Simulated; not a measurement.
A starting guess for ZrTa:

```yaml
crystal:
  lattice:
    - [3.10029, 0.00000, 0.00000]
    - [0.00000, 3.10029, 0.00000]
    - [0.00000, 0.00000, 4.29679]
  atoms:
    - { symbol: Ta, position: [0.00000, 0.00000, 0.00000] }
    - { symbol: Zr, position: [0.50000, 0.50000, 0.50000] }
```

**Question.** What pressure does DFT-PBE with PAW potentials find here?

**Answer.** 0.7 GPa.

**Question.** Cell and atoms are relaxed under the start's symmetry. What changes?

**Answer.** The volume shrinks by 0.8 % and the energy changes by -45 meV/atom; space group P4/mmm. Structure at the end of this first relaxation, on a coarse k-mesh:
```yaml
crystal:
  lattice:
    - [2.90942, 0.00000, 0.00000]
    - [0.00000, 2.90942, 0.00000]
    - [0.00000, 0.00000, 4.83918]
  atoms:
    - { symbol: Ta, position: [0.00000, 0.00000, 0.00000] }
    - { symbol: Zr, position: [0.50000, 0.50000, 0.50000] }
```

The start of the workflow was typed in or built on a structure type; neither database checked (COD, Materials Project) lists it. Its standing as an ambient phase is unchecked. The PBE relaxation kept the symmetry of its start; its stability against distortions is not shown here. No spin polarisation was allowed. Its formation energy is positive at this level, so the cell may be metastable or incomplete. Spin–orbit coupling is left out wherever it is not named.

Potentials: the later of the program's two PAW sets.
